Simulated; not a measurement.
BaFe₂P₂:
```yaml
crystal:
  lattice:
    - [-1.89435, 1.89435, 6.17616]
    - [1.89435, -1.89435, 6.17616]
    - [1.89435, 1.89435, -6.17616]
  atoms:
    - { symbol: Ba, position: [0.00000, 0.00000, 0.00000] }
    - { symbol: Fe, position: [0.75000, 0.25000, 0.50000] }
    - { symbol: Fe, position: [0.25000, 0.75000, 0.50000] }
    - { symbol: P, position: [0.66232, 0.66232, 0.00000] }
    - { symbol: P, position: [0.33768, 0.33768, 0.00000] }
```

This is the r²SCAN-relaxed structure.

All from r²SCAN in a plane-wave PAW code, unless another level is named. Predict the electronic character.

metallic (no gap).

Next, the formation energy from the elements (no fitted shifts)?

-0.73 eV/atom.

And the density of states at the Fermi level?

0.50 states/eV per atom (mean over ±0.08 eV).

Space group I4/mmm. The first step of the workflow began from a Materials Project structure, measured or hypothetical; the Crystallography Open Database files this formula in space group No. 139, but the cells were not matched. Whether it is the stable phase at ambient conditions was not checked. Symmetry was held in the r²SCAN relaxation; its stability against distortions is not shown here. The run is not spin-polarised. The references are the lowest solids computed at this level, not always the standard phases. Scalar-relativistic: spin–orbit coupling is off unless named, which matters more the heavier the elements.

Potentials: the later of the program's two PAW sets.
